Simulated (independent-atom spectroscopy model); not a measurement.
Cs₃SnTe₃: ion backscattering

Material: Cs₃SnTe₃, density 4.431 g/cm³ (from a DFT-relaxed cell). Calculated for a thin film: kinematic factor at the mean atomic weight, Rutherford cross section in the laboratory frame with L'Ecuyer screening, area = atoms × cross section. Energy loss, isotope splitting and nuclear resonances are left out, resolution is ideal, and atoms about as light as the ion give no peak.

Input settings:

```yaml
task: "rbs"
elements: ["Cs", "Sn", "Te"]
counts: [3, 1, 3]
density: 4.431   # g/cm^3
ion: "H"
ion_energy: 0.3   # MeV
scattering_angle: 170   # deg
```

Conditions: 0.3 MeV ¹H ions, scattering angle 170°.

| energy (keV) | assignment | relative intensity | kinematic factor | cross section (b/sr) |
| --- | --- | --- | --- | --- |
| 290.1 | Sn | 27.7 | 0.9669 | 35.4 |
| 290.7 | Te | 89.6 | 0.9691 | 38.3 |
| 291.1 | Cs | 100.0 | 0.9704 | 42.7 |

Q: How do the shares of the listed intensity compare with the atomic fractions?

A: Cs: 46.0 % of the intensity, 42.9 % of the atoms; Te: 41.2 % of the intensity, 42.9 % of the atoms; Sn: 12.7 % of the intensity, 14.3 % of the atoms. The Rutherford cross section grows roughly as Z².
